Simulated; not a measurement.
Total density of states per atom from PBEsol in a plane-wave PAW code, in 0.25 eV bins, energy from the valence-band maximum:

| E (eV) | states/eV/atom |
|---|---|
| -7.85 | 0.06 |
| -7.60 | 0.04 |
| -7.35 | 0.03 |
| -7.10 | 0.02 |
| -6.85 | 0.00 |
| -6.60 | 0.04 |
| -6.35 | 0.40 |
| -6.10 | 0.43 |
| -5.85 | 0.48 |
| -5.60 | 0.50 |
| -5.35 | 0.41 |
| -5.10 | 0.38 |
| -4.85 | 0.44 |
| -4.60 | 0.49 |
| -4.35 | 0.36 |
| -4.10 | 0.37 |
| -3.85 | 0.70 |
| -3.60 | 0.42 |
| -3.35 | 0.60 |
| -3.10 | 0.57 |
| -2.85 | 0.31 |
| -2.60 | 0.78 |
| -2.35 | 0.58 |
| -2.10 | 0.79 |
| -1.85 | 0.99 |
| -1.60 | 1.04 |
| -1.35 | 1.32 |
| -1.10 | 1.12 |
| -0.85 | 0.77 |
| -0.60 | 0.43 |
| -0.35 | 0.88 |
| -0.10 | 0.37 |
| 0.15 | 0.00 |
| 0.40 | 0.00 |
| 0.65 | 0.00 |
| 0.90 | 0.00 |
| 1.15 | 0.00 |
| 1.40 | 0.00 |
| 1.65 | 0.00 |
| 1.90 | 0.00 |
| 2.15 | 0.00 |
| 2.40 | 0.00 |
| 2.65 | 0.00 |
| 2.90 | 0.01 |
| 3.15 | 0.13 |
| 3.40 | 0.50 |
| 3.65 | 0.52 |
| 3.90 | 0.32 |
| 4.15 | 0.42 |
| 4.40 | 0.47 |
| 4.65 | 0.30 |
| 4.90 | 0.44 |
| 5.15 | 0.48 |
| 5.40 | 0.40 |
| 5.65 | 0.26 |
| 5.90 | 0.77 |
| 6.15 | 0.41 |
| 6.40 | 0.74 |
| 6.65 | 0.61 |
| 6.90 | 0.79 |
| 7.15 | 0.36 |
| 7.40 | 0.07 |
| 7.65 | 0.00 |

**Question.** Pick the material that matches.
A. NiO, nearly rock salt
B. TeO2, P2_12_12_1 (Te on 4a, O on 4a, O on 4a)
C. Sc4N3O, Pm-3m (Sc on 3c, Sc on 1a, O on 1b, N on 3d)
D. ZrO2, Pbca (Zr on 8c, O on 8c, O on 8c)

**Answer.** B, TeO2, P2_12_12_1 (Te on 4a, O on 4a, O on 4a). Top 1 eV of the valence band: O 2p 78 %, Te 5p 10 %, Te 5s 10 %. Bottom 1 eV of the conduction band: Te 5p 65 %, O 2p 17 %, O 2s 11 %, outside the projected shells 5 %. Projections are on Löwdin-orthogonalised atomic valence shells; empty p or d shells of many metals are not among them.

The workflow started from a Materials Project entry (that database holds measured and hypothetical structures alike); the Crystallography Open Database files this formula in space group No. 19, but the cells were not matched. Its standing as an ambient phase is unchecked. The PBEsol relaxation kept the symmetry of its start; whether a distortion lowers the energy is not shown. Scalar-relativistic: spin–orbit coupling is off unless named, which matters more the heavier the elements.

Potentials: the earlier of the program's two PAW sets. The files were generated under PBE; for other functionals the program regenerates the frozen cores, and for LDA and PBEsol the local potential too.
